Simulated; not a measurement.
CsBrF6 in space group R-3 (No. 148; Cs on 3b, Br on 3a, F on 18f) under volume change, LDA in a plane-wave PAW code, shape and atoms relaxed at each volume.

```json
[
 {"V (Å³/atom)": "14.560", "E − E(relaxed) (meV/atom)": "10.9", "P (GPa)": "2.79", "gap on the k-mesh (eV)": "3.97"},
 {"V (Å³/atom)": "15.040", "E − E(relaxed) (meV/atom)": "4.4", "P (GPa)": "1.63", "gap on the k-mesh (eV)": "3.99"},
 {"V (Å³/atom)": "15.520", "E − E(relaxed) (meV/atom)": "1.0", "P (GPa)": "0.71", "gap on the k-mesh (eV)": "4.01"},
 {"V (Å³/atom)": "16.000", "E − E(relaxed) (meV/atom)": "0.0", "P (GPa)": "-0.01", "gap on the k-mesh (eV)": "4.03"},
 {"V (Å³/atom)": "16.480", "E − E(relaxed) (meV/atom)": "0.9", "P (GPa)": "-0.55", "gap on the k-mesh (eV)": "4.05"},
 {"V (Å³/atom)": "16.960", "E − E(relaxed) (meV/atom)": "3.1", "P (GPa)": "-0.94", "gap on the k-mesh (eV)": "4.06"},
 {"V (Å³/atom)": "17.440", "E − E(relaxed) (meV/atom)": "6.3", "P (GPa)": "-1.25", "gap on the k-mesh (eV)": "4.07"}
]
```

What does a third-order Birch–Murnaghan fit give for V₀, B₀ and B′?

V₀ = 16.00 Å³/atom, B₀ = 20.6 GPa, B′ = 7.9.

How does the gap respond to pressure near equilibrium?

dE_g/d ln V ≈ 0.5 eV, so dE_g/dP = −(dE_g/d ln V)/B₀ ≈ -26 meV/GPa (for the gap sampled on this mesh).

The first step of the workflow began from a Materials Project structure, measured or hypothetical; the Crystallography Open Database files this formula in space group No. 148, but the cells were not matched. Whether it is the stable phase at ambient conditions was not checked. The cell was relaxed with LDA under the symmetry of its start; whether a distortion lowers the energy is not shown. Scalar-relativistic: spin–orbit coupling is off unless named, which matters more the heavier the elements.

Potentials: the later of the program's two PAW sets.
